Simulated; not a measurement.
CuCl:
```xyz
2
Lattice="0.0000 2.7122 2.7122 2.7122 0.0000 2.7122 2.7122 2.7122 0.0000" Properties=species:S:1:pos:R:3 pbc="T T T"
Cu     1.3561     1.3561     1.3561
Cl     2.7122     2.7122     2.7122
```

Relaxed with PBE.

Q: Give charges and volumes of the independent atoms from Bader basins, PBE in a plane-wave PAW code.

A: 

```csv
atom,Bader charge (e),Bader volume (Å³)
Cu1,+0.60,15.3
Cl2,-0.60,24.6
```

Space group F-43m (zinc blende). The PBE relaxation kept the symmetry of its start; phonons on a q-mesh show no instability. The run is not spin-polarised.

Potentials: the later of the program's two PAW sets.
